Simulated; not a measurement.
Given:

MgSe:
```xyz
2
Lattice="0.0000 2.7542 2.7542 2.7542 0.0000 2.7542 2.7542 2.7542 0.0000" Properties=species:S:1:pos:R:3 pbc="T T T"
Se     0.0000     0.0000     0.0000
Mg     2.7542     2.7542     2.7542
```

This is the PBE-relaxed structure.

Question: All from PBE (plane waves, PAW), unless another level is named. Estimate the Bader charges.

Answer: Se -1.64, Mg +1.64 e.

Space group Fm-3m (rock salt). The PBE relaxation kept the symmetry of its start.

Potentials: the later of the program's two PAW sets.
